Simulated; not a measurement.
K2Se (started from an entry of an open crystallographic database), relaxed with r2SCAN, was run in a PAW code under altered settings. All numbers are computed, without spin polarisation but where a row says otherwise.

```yaml
crystal:
  lattice:
    - [0.00000, 3.84048, 3.84048]
    - [3.84048, 0.00000, 3.84048]
    - [3.84048, 3.84048, 0.00000]
  atoms:
    - { symbol: K, position: [0.25000, 0.25000, 0.25000] }
    - { symbol: K, position: [0.75000, 0.75000, 0.75000] }
    - { symbol: Se, position: [0.00000, 0.00000, 0.00000] }
```

The base run's other keys:
```yaml
kpoints:
  mp_grid: { grid: [4, 4, 4] }
hamiltonian:
  xc: hse06
scf:
  occupations: { method: fixed }
  n_extra_bands: 4
```

It takes 14 iterations with 2229 plane waves at 420 eV and 8 k points, and leaves a mean stress of +0.15 GPa. The gap over this mesh is 3.008 eV.

Outcomes, with energy and stress as changes against the base:

| setting | outcome | ΔF (meV/atom) | Δ mean stress (GPa) | gap on the mesh (eV) | iterations |
| --- | --- | --- | --- | --- | --- |
| scf.exx.ecutfock_ratio: 1 | converged | +2.5 | 0.0 | 3.008 | 14 |
| PBE hybrid, exx coeff 0.35, omega 0.3 1/Å | converged | – | -0.1 | 3.094 | 13 |
| PBE hybrid, exx coeff 0.05, omega 0.1 1/Å | converged | – | +0.2 | 2.375 | 10 |
| PBE hybrid, exx coeff 0.1, unscreened | converged | – | +0.2 | 2.752 | 10 |
| scf.occupations: methfessel_paxton 0.2 | converged | 0.0 | 0.0 | 3.008 | 17 |
| scf.occupations: gaussian 0.001 | converged | 0.0 | 0.0 | 3.008 | 14 |

A dash marks a value that wasn't obtained or can't be compared. Stress is positive in compression.

- scf.exx.ecutfock_ratio: 1. The free energy moves by +2.5 meV an atom, the mean stress by 0.0 GPa and the gap on the mesh by 0.000 eV (to 3.008). 
- PBE hybrid, exx coeff 0.35, omega 0.3 1/Å. That is 35 % exact exchange, screened with ω = 0.3 1/Å, against HSE06's 25 % screened at 0.208 1/Å. The mean stress moves by -0.1 GPa and the gap on the mesh by +0.086 eV (to 3.094). Totals of different functionals aren't comparable.
- PBE hybrid, exx coeff 0.05, omega 0.1 1/Å. That is 5 % exact exchange, screened with ω = 0.1 1/Å, against HSE06's 25 % screened at 0.208 1/Å. The mean stress moves by +0.2 GPa and the gap on the mesh by -0.633 eV (to 2.375). Totals of different functionals aren't comparable.
- PBE hybrid, exx coeff 0.1, unscreened. That is 10 % exact exchange, at all ranges, against HSE06's 25 % screened at 0.208 1/Å. The mean stress moves by +0.2 GPa and the gap on the mesh by -0.256 eV (to 2.752). Totals of different functionals aren't comparable.

Within 1 meV an atom, 0.1 GPa and 0.005 eV of the base stay: scf.occupations: methfessel_paxton 0.2; scf.occupations: gaussian 0.001.

The runs are scalar-relativistic, without spin-orbit coupling.

The program warns that its thresholds are loose for a hybrid's stress.

The meshes of the hybrids are coarse, so their gaps aren't converged to the digits shown.

Time and hardware: 7 timed runs behind this (inputs of 3 atoms) took 15 to 30 s of wall time each (median 21 s), on 4 threads (processor not recorded). Of these: HSE06 single point, 20 s. Launch command: `dft run input.yaml --threads 4 --pin off --max-ram 3686MiB --backend cpu --events-out ev --progress --plain --runs-dir out`. The program was a development build.
